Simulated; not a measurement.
The relaxed structure here is a generated cell of ZnSe: the first start was made by placing the elements on the sites of a structure type, and the end was not matched to a known phase here, so it may be hypothetical. Known forms of ZnSe include space group No. 216.

The end point of a relaxation of ZnSe. Level of theory: PBE (plane waves to 420 eV, PAW, scalar-relativistic).

```cif
data_Se2Zn2
_chemical_formula_sum 'Zn2 Se2'
_space_group_name_H-M_alt 'P 1'
_space_group_IT_number 1
_cell_length_a 3.81978
_cell_length_b 3.81978
_cell_length_c 6.88995
_cell_angle_alpha 90.000
_cell_angle_beta 90.000
_cell_angle_gamma 90.000
loop_
_space_group_symop_operation_xyz
  'x, y, z'
loop_
_atom_site_label
_atom_site_type_symbol
_atom_site_fract_x
_atom_site_fract_y
_atom_site_fract_z
_atom_site_occupancy
Zn1 Zn 0.00000 0.50000 0.00000 1
Zn2 Zn 0.50000 0.00000 0.50000 1
Se1 Se 0.00000 0.00000 0.25000 1
Se2 Se 0.00000 0.00000 0.75000 1
```

Q: Determine the symmetry and give the standard cell with its independent sites.

A: Space group P4₂/mmc (No. 131); a = 3.820 Å, b = 3.820 Å, c = 6.890 Å, α = 90.00°, β = 90.00°, γ = 90.00°

```json
[
 {"atom": "Zn", "site": "2c", "symmetry": "mmm.", "x": "0.0000", "y": "0.5000", "z": "0.0000"},
 {"atom": "Se", "site": "2e", "symmetry": "-4m2", "x": "0.0000", "y": "0.0000", "z": "0.2500"}
]
```

Q: Give the shortest distances between elements (the closest pairs, up to four, under 3.6 Å).

A: Se–Zn 2.57 Å; Se–Se 3.44 Å.

Volume per atom: 25.13 Å³
Band gap: no gap (metallic)
Density of states at the Fermi level: about 0.21 states/eV/atom (0.05 eV Fermi–Dirac broadening, 12×12×7 k-mesh)

No spin polarisation in the result.

The run could not lose the symmetry of its start, so the end can be a saddle point.

All atoms sit on sites fixed by symmetry, so only the cell could relax.
